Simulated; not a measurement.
Input:

Input:
```yaml
crystal:
  lattice:
    - [3.4600000446, 0.0, 0.0]
    - [-1.7300000223, 2.9964479357, 0.0]
    - [0.0, 0.0, 5.53254]
  atoms:
    - { symbol: Tl, position: [0.3333333333, 0.6666666667, 0.75] }
    - { symbol: Tl, position: [0.6666666667, 0.3333333333, 0.25] }
kpoints:
  mp_grid: { grid: [11, 11, 6] }
basis: { xc_grid: 2 }
hamiltonian:
  xc: pbesol
  pseudopotentials: { paw: { folder: ./paw }, kind: paw }
scf:
  occupations: { method: gaussian, width: 0.1 }
relax:
  f_tol: 0.02
  max_steps: 150
  cell: {}
output: { eigenvalues: true }
```

Output (shortened):

```
Pseudopotential: Tl, paw, valence charge 13
Functional definition: PBEsol
Crystal: 2 atoms, lattice volume = 57.360 Å³
Basis set: ecut = 420 eV, 1105 PW (Γ), exchange–correlation on 48×48×80 points (8 copies of the dense FFT grid, shifted against one another)
Bands: 17, of which v1, the nominal top of the filled ones, is band 13 counted from 1 (12 counted from 0)
Symmetry: 24 space group operations
Space group: P63/mmc (ITA 194), of the structure as read, at distance tolerance 3.9e-5 Å
k-points: 64 of 726
SCF iter   1: F=—  HF=-22595.425912 eV  |F-HF|=—  |Δ(HF+E_count)|=         —  Δρ=1.48e-2  dr2=1.87e-1  ethr=3.10e-3  ⟨swp⟩=5.7  Hψ=5195  notcnv=0
preconditioner: auto → Kerker (q_TF=auto, 2.391 Å⁻¹)
SCF iter   2: F=—  HF=-22595.364873 eV  |F-HF|=—  |Δ(HF+E_count)|=   6.10e-2  Δρ=7.82e-3  dr2=5.30e-2  ethr=7.20e-4  ⟨swp⟩=2.8  Hψ=2280  notcnv=0  defer=15
SCF iter   3: F=—  HF=-22595.347389 eV  |F-HF|=—  |Δ(HF+E_count)|=   1.75e-2  Δρ=2.21e-3  dr2=2.71e-3  ethr=2.04e-4  ⟨swp⟩=2.4  Hψ=1725  notcnv=0  defer=15
SCF iter   4: F=—  HF=-22595.347065 eV  |F-HF|=—  |Δ(HF+E_count)|=   3.24e-4  Δρ=2.99e-4  dr2=4.42e-5  ethr=1.04e-5  ⟨swp⟩=1.8  Hψ=1812  notcnv=0  defer=15
SCF iter   5: F=—  HF=-22595.347092 eV  |F-HF|=—  |Δ(HF+E_count)|=   2.69e-5  Δρ=6.37e-5  dr2=2.01e-6  ethr=1.70e-7  ⟨swp⟩=3.0  Hψ=1916  notcnv=0  defer=15
SCF iter   6: F=—  HF=-22595.347093 eV  |F-HF|=—  |Δ(HF+E_count)|=   1.12e-6  Δρ=1.41e-5  dr2=1.33e-7  ethr=7.74e-9  ⟨swp⟩=2.9  Hψ=1909  notcnv=0  defer=15
SCF iter   7: F=-22595.347093 eV  HF=-22595.347093 eV  |F-HF|=1.60e-10  |Δ(HF+E_count)|=   5.32e-8  Δρ=3.15e-6  dr2=7.01e-9  ethr=3.85e-10  ⟨swp⟩=5.0  Hψ=3489  notcnv=0
SCF 1 converged in 7 iterations: F = -22595.347093 eV  dr2 = 7.01e-9
relax step   1: F+E_penalty+E_count = -22595.34709296 eV  Δ(F+E_penalty+E_count) = +0.000e0 eV  max|allowed force component| = 2.776e-17 eV/Å  Δτ_max = 0.0000 Å  P = -0.131 GPa  Ω = 57.360 Å³  (7 SCF iters, dr2 threshold 1.00e-7 eV, accepted)
Crystal: 2 atoms, lattice volume = 57.178 Å³
Basis set: ecut = 420 eV, 1099 PW (Γ), exchange–correlation on 48×48×80 points (8 copies of the dense FFT grid, shifted against one another)
iter 1 solved again at ethr=1.40e-8 eV; its pass at ethr=3.10e-3 eV (dr2=3.63e-6 eV) is discarded
SCF iter   1: F=—  HF=-22595.347235 eV  |F-HF|=—  |Δ(HF+E_count)|=         —  Δρ=8.77e-5  dr2=6.60e-6  ethr=1.40e-8  ⟨swp⟩=3.0  Hψ=7179  notcnv=0
preconditioner: auto → Kerker (q_TF=auto, 2.392 Å⁻¹)
SCF iter   2: F=—  HF=-22595.347236 eV  |F-HF|=—  |Δ(HF+E_count)|=   1.65e-6  Δρ=5.12e-5  dr2=2.24e-6  ethr=1.40e-8  ⟨swp⟩=2.2  Hψ=1926  notcnv=0
SCF iter   3: F=—  HF=-22595.347236 eV  |F-HF|=—  |Δ(HF+E_count)|=   7.26e-7  Δρ=1.25e-5  dr2=1.15e-7  ethr=8.62e-9  ⟨swp⟩=2.7  Hψ=1947  notcnv=0
SCF iter   4: F=-22595.347236 eV  HF=-22595.347236 eV  |F-HF|=2.95e-10  |Δ(HF+E_count)|=   1.63e-8  Δρ=2.33e-6  dr2=3.29e-9  ethr=2.80e-10  ⟨swp⟩=4.1  Hψ=3418  notcnv=0
SCF 2 converged in 4 iterations: F = -22595.347236 eV  dr2 = 3.29e-9
relax step   2: F+E_penalty+E_count = -22595.34723558 eV  Δ(F+E_penalty+E_count) = -1.426e-4 eV  max|allowed force component| = 2.776e-17 eV/Å  Δτ_max = 0.0000 Å  P = -0.026 GPa  Ω = 57.178 Å³  energy of the carried Pulay correction = +1.438e-5 eV  (4 SCF …
Crystal: 2 atoms, lattice volume = 57.083 Å³
iter 1 solved again at ethr=3.84e-8 eV; its pass at ethr=3.10e-3 eV (dr2=9.99e-6 eV) is discarded
SCF iter   1: F=—  HF=-22595.347299 eV  |F-HF|=—  |Δ(HF+E_count)|=         —  Δρ=8.06e-5  dr2=5.90e-6  ethr=3.84e-8  ⟨swp⟩=3.2  Hψ=7219  notcnv=0
preconditioner: auto → Kerker (q_TF=auto, 2.393 Å⁻¹)
SCF iter   2: F=—  HF=-22595.347301 eV  |F-HF|=—  |Δ(HF+E_count)|=   2.65e-6  Δρ=5.43e-5  dr2=2.68e-6  ethr=2.27e-8  ⟨swp⟩=1.0  Hψ=1088  notcnv=0
SCF iter   3: F=—  HF=-22595.347301 eV  |F-HF|=—  |Δ(HF+E_count)|=   6.24e-7  Δρ=9.20e-6  dr2=7.81e-8  ethr=1.03e-8  ⟨swp⟩=2.0  Hψ=1897  notcnv=0
SCF iter   4: F=-22595.347301 eV  HF=-22595.347301 eV  |F-HF|=4.11e-10  |Δ(HF+E_count)|=   8.80e-9  Δρ=2.31e-6  dr2=2.54e-9  ethr=3.87e-11  ⟨swp⟩=4.1  Hψ=3872  notcnv=0
SCF 3 converged in 4 iterations: F = -22595.347301 eV  dr2 = 2.54e-9
relax step   3: F+E_penalty+E_count = -22595.34730085 eV  Δ(F+E_penalty+E_count) = -6.527e-5 eV  max|allowed force component| = 1.388e-17 eV/Å  Δτ_max = 0.0000 Å  P = +0.019 GPa  Ω = 57.083 Å³  energy of the carried Pulay correction = +2.178e-5 eV  (4 SCF …
Crystal: 2 atoms, lattice volume = 57.089 Å³
iter 1 solved again at ethr=9.53e-9 eV; its pass at ethr=3.10e-3 eV (dr2=2.48e-6 eV) is discarded
SCF iter   1: F=—  HF=-22595.347306 eV  |F-HF|=—  |Δ(HF+E_count)|=         —  Δρ=3.33e-5  dr2=1.03e-6  ethr=9.53e-9  ⟨swp⟩=3.2  Hψ=7221  notcnv=0
preconditioner: auto → Kerker (q_TF=auto, 2.393 Å⁻¹)
SCF iter   2: F=—  HF=-22595.347310 eV  |F-HF|=—  |Δ(HF+E_count)|=   3.61e-6  Δρ=2.37e-5  dr2=5.30e-7  ethr=3.95e-9  ⟨swp⟩=1.0  Hψ=1088  notcnv=0
SCF iter   3: F=-22595.347310 eV  HF=-22595.347310 eV  |F-HF|=4.04e-10  |Δ(HF+E_count)|=   1.14e-7  Δρ=1.89e-6  dr2=1.24e-9  ethr=2.49e-11  ⟨swp⟩=3.3  Hψ=4456  notcnv=0
SCF 4 converged in 3 iterations: F = -22595.347310 eV  dr2 = 1.24e-9
relax step   4: F+E_penalty+E_count = -22595.34730957 eV  Δ(F+E_penalty+E_count) = -8.714e-6 eV  max|allowed force component| = 3.816e-17 eV/Å  Δτ_max = 0.0000 Å  P = +0.008 GPa  Ω = 57.089 Å³  energy of the carried Pulay correction = +2.121e-5 eV  (3 SCF …
Crystal: 2 atoms, lattice volume = 57.089 Å³
iter 1 solved again at ethr=7.06e-8 eV; its pass at ethr=3.10e-3 eV (dr2=1.84e-5 eV) is discarded
SCF iter   1: F=—  HF=-22595.347279 eV  |F-HF|=—  |Δ(HF+E_count)|=         —  Δρ=4.09e-6  dr2=1.79e-9  ethr=7.06e-8  ⟨swp⟩=3.0  Hψ=8494  notcnv=0
preconditioner: auto → Kerker (q_TF=auto, 2.393 Å⁻¹)
SCF iter   2: F=—  HF=-22595.347289 eV  |F-HF|=—  |Δ(HF+E_count)|=   9.38e-6  Δρ=2.23e-6  dr2=7.11e-10  ethr=6.89e-12  ⟨swp⟩=2.1  Hψ=1932  notcnv=0
SCF iter   3: F=—  HF=-22595.347289 eV  |F-HF|=—  |Δ(HF+E_count)|=   1.16e-9  Δρ=2.80e-7  dr2=4.22e-11  ethr=2.74e-12  ⟨swp⟩=2.9  Hψ=1830  notcnv=0
SCF iter   4: F=-22595.347289 eV  HF=-22595.347289 eV  |F-HF|=3.64e-12  |Δ(HF+E_count)|=  2.91e-11  Δρ=1.12e-7  dr2=8.76e-12  ethr=1.00e-12  ⟨swp⟩=5.4  Hψ=4299  notcnv=0
SCF 5 converged in 4 iterations: F = -22595.347289 eV  dr2 = 8.76e-12
relax step   5: F+E_penalty+E_count = -22595.34728863 eV  Δ(F+E_penalty+E_count) = +2.094e-5 eV  max|allowed force component| = 3.816e-17 eV/Å  Δτ_max = 0.0000 Å  P = +0.007 GPa  Ω = 57.089 Å³  stress off target by 8.62e-3 GPa  SCF on the basis re-selected at …
basis re-selected at this cell: Δ(F+E_penalty+E_count) = +2.094e-5 eV, ΔP =  0.000 GPa vs the last step
the relaxation is at rest under the 24 symmetry operations that the run kept from its start: a minimum is not shown …
SCF converged after 4 iterations
Stability not checked: this state was not tested for a lower state beside it, because too few of the mixer's solves of this state at the end of the SCF gave a …
Free energy (F): -22595.347289 eV
Harris-Foulkes:  -22595.347289 eV  (|F-HF|=3.64e-12)
Internal energy: -22595.341341 eV  (E = F + TS)
E sigma→0 (E₀):  -22595.344315 eV
Entropy (-TS):   -0.005948 eV (-2.974 meV/atom)
Fermi energy:    10.403741 eV
--- Per-component energies (eV) ---
  E_band       = 18.284857
  E_kinetic    = 533.400415
  E_local      = -1615.180006  (includes V_loc(G=0)·N_el)
  E_nonlocal   = 633.576065
  E_hartree    = 597.471602
  E_xc         = -369.489289
  E_vxc        = -247.654417  (∫ρ·V_xc dr)
  E_paw        = -20075.500418  (= ΣΔE_a)
  E_vpaw       = -480.800313  (= ΣTr[D̂ρ^β])
  E_aug_tail   = -0.000084  (compensation charges beyond the density's cutoff)
  E_ewald      = -2299.696291
  E_core_change = 0.076665  (= ΣΔE_core)
  E_smearing   = -0.005948  (= −TS)
  E_closure    = 0.000000  (closes the sum)
  Σ components = -22595.347289   (vs F -22595.347289, Δ=0.00e0)
  [band-id]    e_kinetic+e_local+e_nonlocal+2·e_hartree+e_vxc+e_vpaw+e_augmentation_tail = 18.284863   (vs E_band 18.284857, Δ=6.16e-6)
--- Forces (eV/Å), atoms counted from 1 ---
  atom   1  Tl     0.00000000     0.00000000     0.00000000
  atom   2  Tl     0.00000000     0.00000000     0.00000000
  max |Σ_I F_I| component: 2.31e-18 eV/Å
--- Stress (GPa, compression-positive) ---
        0.006645       0.000000       0.000000
        0.000000       0.006645       0.000000
        0.000000       0.000000       0.008618
  P = ⅓ Tr σ = 0.0073 GPa (0.073 kbar)
--- Band table (eV; the first three rows and the last of 64) ---
  k-point 0: bands = ["-1.3058", "-1.0748", "-1.0498", "-1.0498", "-0.9965", "-0.9965", "-0.9224", "-0.9224", "-0.5887", "-0.5887", "0.3705", "5.2775", "7.5531", "18.5031", "18.5031", "20.5702", "20.5702"]
  k-point 1: bands = ["-1.2862", "-1.0806", "-1.0721", "-1.0721", "-1.0118", "-1.0118", "-0.8740", "-0.8740", "-0.5991", "-0.5991", "0.5229", "4.2883", "8.8424", "18.6235", "18.6235", "19.4186", "20.4250"]
  k-point 2: bands = ["-1.2340", "-1.1097", "-1.0902", "-1.0902", "-1.0469", "-1.0469", "-0.7847", "-0.7847", "-0.6345", "-0.6345", "0.9956", "2.9255", "11.1021", "16.5386", "18.9677", "18.9677", "20.0185"]
  k-point 63: bands = ["-1.2276", "-1.2276", "-1.0098", "-1.0098", "-0.9130", "-0.9130", "-0.7857", "-0.7857", "-0.5725", "-0.5725", "6.2854", "6.2854", "9.3001", "9.3001", "11.1079", "11.1079", "17.9241"]
--- Relaxed structure (4 steps of the walk, 4 accepted, 1 SCFs on fresh bases) ---
  F+E_penalty+E_count = -22595.34728863 eV   max|allowed force component| = 3.816e-17 eV/Å   (the final SCF, on the basis selected at the relaxed cell)
  cell:  # Å, volume = 57.0887 Å³
    - [3.4479245141262087, 0.0, 0.0]
    - [-1.7239622570631044, 2.9859902195644143, 0.0]
    - [1.2611559414973347e-19, 0.0, 5.545033083247497]
  atoms:
    - { symbol: Tl, position: [0.33333333333333337, 0.6666666666666667, 0.7499999999999999] }
    - { symbol: Tl, position: [0.6666666666666667, 0.33333333333333337, 0.25] }
```

Cost: roughly 15 core-seconds on shared cores.

Space group P6_3/mmc (hcp (Mg type)). The PBEsol relaxation kept the symmetry of its start. Spin–orbit coupling is left out wherever it is not named.

Potentials: the earlier of the program's two PAW sets. The files were generated under PBE; for other functionals the program regenerates the frozen cores, and for LDA and PBEsol the local potential too.

The program is a plane-wave DFT code.
